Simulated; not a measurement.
A starting guess for C:

```
CELL_PARAMETERS angstrom
      4.54450     1.24800     0.00000
     -4.54450     1.24800     0.00000
     -0.49731     0.00000     4.07376
ATOMIC_POSITIONS crystal
  C  0.44432 0.55568 0.12674
  C  0.22285 0.77714 0.58097
  C  0.28731 0.71269 0.94044
  C  0.05902 0.94098 0.65259
  C  0.55568 0.44432 0.87326
  C  0.77714 0.22285 0.41903
  C  0.71269 0.28731 0.05956
  C  0.94098 0.05902 0.34741
```

Task: What pressure and largest force component does the unnamed program at the r²SCAN level (PAW) find here?

Result: 8.9 GPa and 3.02 eV/Å.

Task: Cell and atoms are relaxed under the start's symmetry. What changes?

Result: The volume grows by 2.3 % and the energy changes by -33 meV/atom; space group C2/m. Structure at the end of this first relaxation, on a 10×10×6 k-mesh:
```
CELL_PARAMETERS angstrom
      4.58156     1.25789    -0.00219
     -4.58156     1.25789     0.00219
     -0.50333     0.00000     4.10312
ATOMIC_POSITIONS crystal
  C  0.44271 0.55729 0.12032
  C  0.22880 0.77120 0.58542
  C  0.28569 0.71431 0.94060
  C  0.05815 0.94185 0.65370
  C  0.55729 0.44271 0.87968
  C  0.77120 0.22880 0.41458
  C  0.71431 0.28569 0.05940
  C  0.94185 0.05815 0.34630
```

The start of the workflow was typed in or built on a structure type; the Crystallography Open Database copy checked does not list it. It is not the phase usual at ambient conditions (space group No. 194, 227). The cell was relaxed with r²SCAN under the symmetry of its start; its stability against distortions is not shown here.

Potentials: the later of the program's two PAW sets.
